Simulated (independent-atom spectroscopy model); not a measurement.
## Core-loss edges of YH₃O₃

Material: YH₃O₃, density 3.863 g/cm³ (from a cell in the Crystallography Open Database). Simulated for a thin specimen: atoms × partial cross section (first Born approximation, Dirac-Hartree-Slater continuum), single scattering, no white lines or giant resonances. Listed are K, p, d and f edges from 35 to 3200 eV; where a pair is split by more than 0.35 of the window only the lower edge is given, and overlap of windows is ignored.

Conditions: 200 keV beam, collection semi-angle 20 mrad, window 50 eV.

```
edge (eV)  assignment  relative intensity  cross section (b)
      156      Y M4,5               100.0              20900
      299      Y M2,3                13.8               2890
      532         O K                14.3                992
     2080        Y L3                0.37               78.1
```

Task: How do the shares of the listed intensity compare with the atomic fractions?

Result: Y: 88.9 % of the intensity, 14.3 % of the atoms; O: 11.1 % of the intensity, 42.9 % of the atoms. Partial cross sections fall steeply with edge energy. No peak is listed for H (not excited, outside the range or under the cut).
